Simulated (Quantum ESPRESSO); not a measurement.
```
AlK2LiH6
1.0
    2.77420     1.60169     9.01453
   -2.77420     1.60169     9.01453
    0.00000    -3.20337     9.01453
K Li Al H
4 2 2 12
Direct
  0.12710   0.12710   0.12710
  0.87290   0.87290   0.87290
  0.28652   0.28652   0.28652
  0.71348   0.71348   0.71348
  0.40787   0.40787   0.40787
  0.59213   0.59213   0.59213
  0.00000   0.00000   0.00000
  0.50000   0.50000   0.50000
  0.18840   0.18840   0.73502
  0.81159   0.81160   0.26498
  0.73502   0.18840   0.18840
  0.26498   0.81159   0.81159
  0.18840   0.73502   0.18840
  0.81159   0.26498   0.81159
  0.39505   0.39505   0.82787
  0.60495   0.60495   0.17213
  0.82787   0.39505   0.39505
  0.17213   0.60495   0.60495
  0.39505   0.82787   0.39505
  0.60495   0.17213   0.60495
```
The cell comes from the Materials Project (a computed structure). It is K2LiAlH6 in R-3m; whether this form has been observed was not checked. Stability against distortions was not tested.

A lattice sum over point charges, one formal value an element (K +1, Li +1, Al +3, H -1), with no Sternheimer factor, costs far less than a self-consistent run. Taken along the main axis of each site's self-consistent tensor, it gives:

```csv
site,"V along that axis, point charges (a.u.)"
"K2 (atoms 3, 4)",-0.002
Al2 (atom 8),0.001
"H1 (atoms 9, 10, 11, 12, 13, 14)",0.145
"H2 (atoms 15, 16, 17, 18, 19, 20)",0.123
```

**Question.** How do the values of a PBE PAW density (pw.x of a modified build of Quantum ESPRESSO, JTH datasets) with the all-electron reconstruction of Petrilli and co-workers compare?

**Answer.** 
```json
[
 {"site": "K2", "Vzz, PAW (a.u.)": "0.055", "PAW over point charges": "–"},
 {"site": "Al2", "Vzz, PAW (a.u.)": "-0.076", "PAW over point charges": "–"},
 {"site": "H1", "Vzz, PAW (a.u.)": "0.066", "PAW over point charges": "0.5"},
 {"site": "H2", "Vzz, PAW (a.u.)": "0.053", "PAW over point charges": "0.4"}
]
```
  Cores are frozen. Against all-electron runs on small test molecules, this scheme's |Vzz| missed by +10 % on K, −7 % on Al, −3 to +1 % on H.
